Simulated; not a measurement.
# One compound in many structure types

Relaxing one composition in several structure types shows which are competitive, which pressure would favour, and how volume and gap change with structure.

The yardstick is SnTe, rock salt. The reference is the lowest phase computed, which need not be the stable form in nature.

**Data**

Where the numbers come from: energy: PBE, total energy at 0 K with the change to a 700 eV cutoff added (comparable within one formula alone); volume per atom: PBE, relaxed cell; gap: PBE; bulk modulus: PBE, equation-of-state fit.

Model: ΔE = E − E_ref; ΔV = V − V_ref; temperature scale ΔE/k_B = 11.605 K/meV × ΔE.

| crystal | E (eV/atom) | V (Å³/atom) | gap (eV) | B₀ (GPa) | ΔE (meV/atom) | ΔV (Å³/atom) | ΔE/k_B (K) |
|---|---|---|---|---|---|---|---|
| SnTe, rock salt, reference | −6502.373 | 32.91 | 0.05 | 40.2 | 0.0 | 0.00 | 0 |
| SnTe, wurtzite type, P6₃mc | −6502.257 | 41.77 | 0.66 | 23.9 | 116.0 | 8.86 | 1300 |
| SnTe, PtS type, P4₂/mmc | −6502.019 | 38.35 | 0.00 | 19.7 | 354.0 | 5.44 | 4100 |
| SnTe, WC type, P-6m2 | −6502.245 | 32.89 | 0.00 | 32.3 | 128.0 | −0.02 | 1500 |

Model phases, started by placing the elements on a structure type or from a typed cell, with no claim that they are known: SnTe, wurtzite type, P6₃mc; SnTe, PtS type, P4₂/mmc; SnTe, WC type, P-6m2. Dynamically unstable, with imaginary phonons beyond 50i cm⁻¹ at the level named: SnTe, rock salt (r²SCAN). No gap (0.00) means none at this level, which can close a small real gap. Spin–orbit coupling is left out unless named; it moves the gap of SnTe, rock salt by under 0.05 eV; no shift is given for SnTe, wurtzite type, P6₃mc.

**Worked example**

For SnTe, PtS type, P4₂/mmc, step by step:

ΔE = 1000 × (−6502.019 − (−6502.373)) = 354.0 meV/atom; ΔV = 38.35 − 32.91 = 5.44 Å³/atom; ΔE/k_B: 11.605 × 354.0 = 4100 K.

**Result**

Ranking by ΔE, lowest first: SnTe, rock salt (0.0 ± 5.0), SnTe, wurtzite type, P6₃mc (116.0 ± 5.0), SnTe, WC type, P-6m2 (128.0 ± 5.0), SnTe, PtS type, P4₂/mmc (354.0 ± 5.0). The ± follows from allowances picked for this note (energy 0.004 eV/atom, 3 meV/atom on the figure itself), carried to first order and added in quadrature, each row's own inputs moving alone; ≈ joins neighbours closer than their two ± added in quadrature.

No row is clearly denser than the reference at zero pressure, so a small pressure clearly favours none of them. The WC type has nearly the reference's volume but a lower bulk modulus, so higher pressure can make it the denser one and narrow its gap in enthalpy.

**Caveats**

Vibrational free energy is left out, and phases that were not computed could lie lower. Rows are a sample of the computed phases of this formula. Limits of the draw: a spread of over 30 meV/atom, none over 0.9 eV/atom above the reference, within 8 meV/atom of the lowest or within 3 meV/atom of a neighbour. As a rule kept out of such tables: 4f compounds, open-shell compounds run without a Hubbard term, cells close to a higher symmetry, and runs set to a pressure or over 12 % in volume from the crystal's fullest run.
